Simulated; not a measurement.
Each is relaxed and computed with DFT-PBEsol with PAW potentials. Which is the only metal?
A) BAs, P6_222 (B on 3d, As on 3c)
B) AlZnInO4, R3m (Pearson symbol hR7)
C) ZnIn2O4, I-4 (In on 2b, In on 2d, Zn on 2a, O on 8g)
D) InAs, CsCl type

D, InAs, CsCl type. InAs: metal; ZnIn2O4: gap 0.83 eV (direct); BAs: gap 0.31 eV (indirect); AlZnInO4: gap 1.80 eV. Constructed cells (a structure type filled with these elements, in neither database checked): InAs, CsCl type; ZnIn2O4, I-4 (In on 2b, In on 2d, Zn on 2a, O on 8g); AlZnInO4, R3m (Pearson symbol hR7). Typed or built starts, not in the databases checked: BAs, P6_222 (B on 3d, As on 3c). Not the usual ambient phase: InAs, CsCl type; BAs, P6_222 (B on 3d, As on 3c). All cells were relaxed under the symmetry of their starts (and spin orders); stability against distortions was not tested throughout. Spin–orbit coupling is left out wherever it is not named.

Potentials: the earlier of the program's two PAW sets. The files were generated under PBE; for other functionals the program regenerates the frozen cores, and for LDA and PBEsol the local potential too.
